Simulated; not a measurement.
**What DFT gives for AgBiC$_{3}$**

```
C Bi Ag
1.0
     5.66216    0.00000    0.00000
    -2.83108    4.90357    0.00000
     0.00000   -3.26905    5.39282
C Bi Ag
6 2 2
Direct
  0.53750 0.47900 0.78150
  0.30250 0.84000 0.78150
  0.94150 0.24400 0.78150
  0.46250 0.52100 0.21850
  0.69750 0.16000 0.21850
  0.05850 0.75600 0.21850
  0.34040 0.68080 0.02120
  0.65960 0.31920 0.97880
  0.13120 0.26240 0.39360
  0.86880 0.73760 0.60640
```

Method: PBE, no spin polarisation; PAW, plane waves to 420 eV, 6×6×6 Γ-centred mesh, fermi-dirac occupations (width 0.0223 eV), atoms fixed.

**Question.** What happens at the Fermi level?

**Answer.** It is a metal, with about 8 states/eV a cell as the mean within 0.25 eV of the Fermi level, mostly C p (84 %).

**Question.** What do density and ELF say about some of the short contacts?

**Answer.** C–Bi at 2.12 Å: least valence density 0.81 e/Å³ and ELF 0.53 there. C–Ag at 2.36 Å: least valence density 0.41 e/Å³ and ELF 0.29 there. These are pseudo-fields; inside the PAW spheres they differ from the all-electron ones.

**Question.** Is the cell too large or too small?

**Answer.** The pressure is 17.0 GPa (compression positive), so with the atoms held at these fractions the cell would first expand; the forces are large, so a full relaxation may end otherwise. The principal stresses 13.3, 18.9, 18.9 GPa differ, so its shape would change too.

**Question.** Where is the largest force?

**Answer.** The largest is on C6 (and as large on other atoms): 4.15 eV/Å, components (-1.85, 1.55, 3.37). It makes 138° with the line to a nearest neighbour, Bi7 at 2.12 Å, pointing away from it.

Origin: a known structure type with other elements, at an estimated volume, so it need not be a known compound. Caveats: many states at the Fermi level without spin polarisation, so a magnetic state may lie lower; atoms or cell far from equilibrium.

The run behind this (10 atoms in its input) took 1.7 min (wall time) on one thread (processor not recorded). The program was a development build.
